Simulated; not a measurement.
# Stress against strain in LaSb

```xyz
2
Lattice="0.0000 3.2450 3.2450 3.2450 0.0000 3.2450 3.2450 3.2450 0.0000" Properties=species:S:1:pos:R:3 pbc="T T T"
La    0.0000    0.0000    0.0000
Sb    3.2450    3.2450    3.2450
```

Atom numbers follow the list: La1, Sb2.

The cell is COD entry 1537613, as deposited and not checked against the literature; nothing was relaxed.

No spin–orbit coupling, which matters for the heavy atoms here.

All numbers below come from DFT, PBEsol, all-electron LAPW, scalar-relativistic.

Numerical set-up: a Γ-centred 10×10×10 k mesh, Fermi–Dirac smearing of 0.05 eV, basis error target 1 meV/atom, no spin polarisation.

The strain is applied along the Cartesian axes of the cell as listed (the other components stay zero). Fractional coordinates are held (clamped ions).

σ is the change of stress from the unstrained cell, whose pressure is -0.93 GPa (positive in compression); in σ tension is positive, so slopes are stress–strain coefficients at that pressure. In a metal the k mesh adds noise.

Only quantities that a quadratic follows smoothly over the whole series are listed; rougher ones are left out.

```
    εzz  σzz (GPa)  σxx (GPa)
-0.0200      -3.01      -0.27
 0.0000       0.00       0.00
 0.0100       1.25       0.14
 0.0200       2.34       0.27
```

Q: Fit the series and read off the stiffness at zero strain.

A: Least-squares fits y = p0 + p1 x + p2 x² to the rows give σzz (GPa): p1 = 134, p2 = -830; σxx (GPa): p1 = 13.5, p2 = -4.5. So C11 = 134 GPa and C12 = 14 GPa, which gives B = (C11 + 2 C12)/3 = 54 GPa.

Q: One run, at εzz = -0.0100, is withheld. Predict its row.

A: The fits give -1.42, -0.13; the run gave -1.41, -0.14.

Timing: 5 timed runs behind this (inputs of 2 atoms) took 19 to 30 s of wall time each (median 27 s), on one thread of Arm Neoverse V2. Launch command: `dft run input.yaml --threads 1 --pin off --max-ram 3072MiB --backend cpu --events-out ev --progress --plain --runs-dir out`. The hosts were shared, so the times are rough. The program was a development build.
